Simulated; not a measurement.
**How the vibrations of HgPd change with volume**

These are results of DFT PBEsol, scalar-relativistic, plane waves, PAW, not measurements. Settings: 420 eV plane-wave cutoff, Γ-centred 14×14×12 mesh, Fermi-Dirac smearing of 0.15 eV. No spin polarisation. Phonons by linear response, acoustic sum rule imposed.

The cell, relaxed at this level:
```cif
data_structure
_symmetry_space_group_name_H-M 'P 1'
_symmetry_Int_Tables_number 1
_cell_length_a 3.0240
_cell_length_b 3.0240
_cell_length_c 3.7098
_cell_angle_alpha 90.000
_cell_angle_beta 90.000
_cell_angle_gamma 90.000
_cell_volume 33.93
loop_
_atom_site_label
_atom_site_type_symbol
_atom_site_fract_x
_atom_site_fract_y
_atom_site_fract_z
_atom_site_occupancy
Hg1 Hg 0.00000 0.00000 0.00000 1
Pd1 Pd 0.50000 0.50000 0.50000 1
```

In a metal, frequencies depend on the k mesh and the smearing, soft modes most. Spin–orbit coupling is left out, which can shift energies with elements as heavy as these.

Cells at 0.98 and 1.02 times the equilibrium volume were relaxed in shape and atoms as far as symmetry leaves them free; γ = −d ln ν / d ln V, modes matched by rank.

(1) Give the optical frequencies at Γ (cm⁻¹) at the three volumes and the mode Grüneisen parameters.

(2) What pressures hold the two strained cells, and what bulk modulus follows?

## Answers

(1)
```
0.98 V    V  1.02 V     γ  degeneracy
   134  127     120  2.77           2
   176  167     158  2.81           1
```

(2) 3.12 GPa at 0.98 V and -2.72 GPa at 1.02 V, so B = −dP/d ln V ≈ 146 GPa.

Wall times, where recorded: PBEsol fixed-volume relaxation (2 runs, 2 atoms), 39 to 40 s each; PBEsol cell relaxation (2 atoms), 53 s; PBEsol phonon run (3 runs), 2.5 to 2.7 min each. They ran on one thread of Arm Neoverse V1. Launch command: `dft run input.yaml --threads 1 --pin off --max-ram 3072MiB --backend cpu --events-out ev --progress --plain --runs-dir out`. Each time covers all that its run computed. The hosts were shared, and the program was a development build.
